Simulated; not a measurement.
ZrIr:
Space group Fm-3m (No. 225); a = b = c = 5.3628 Å, α = β = γ = 90.00°

```csv
atom,site,symmetry,x,y,z
Ir,4a,m-3m,0.0000,0.0000,0.0000
Zr,4b,m-3m,0.5000,0.5000,0.5000
```
(The calculation used a cell of 2 atoms; values per cell refer to that cell.)

Relaxed with PBEsol.

**Question.** Decompose the optical modes at the zone centre into irreducible representations, and say which are infrared and Raman allowed.

**Answer.** Point group m-3m: Γ_opt = T1u. Infrared: T1u. Raman: none.

**Question.** Assign frequencies (DFPT, DFT-PBEsol with PAW potentials).

**Answer.** T1u 158 cm⁻¹.

The start of the workflow was typed in or built on a structure type; neither database checked (COD, Materials Project) lists it. COD files the formula under space group No. 221, so this cell is another polymorph or a model. Its standing as an ambient phase is unchecked. Symmetry was held in the PBEsol relaxation; of distortions, only those at the zone centre were tested. No spin polarisation was allowed. As this level gives no gap, phonon frequencies hold no LO–TO term and depend on the k-mesh and smearing (Fermi–Dirac, 0.1 eV here). Scalar-relativistic: spin–orbit coupling is off unless named, which matters more the heavier the elements.

Potentials: the earlier of the program's two PAW sets. The files were generated under PBE; for other functionals the program regenerates the frozen cores, and for LDA and PBEsol the local potential too.
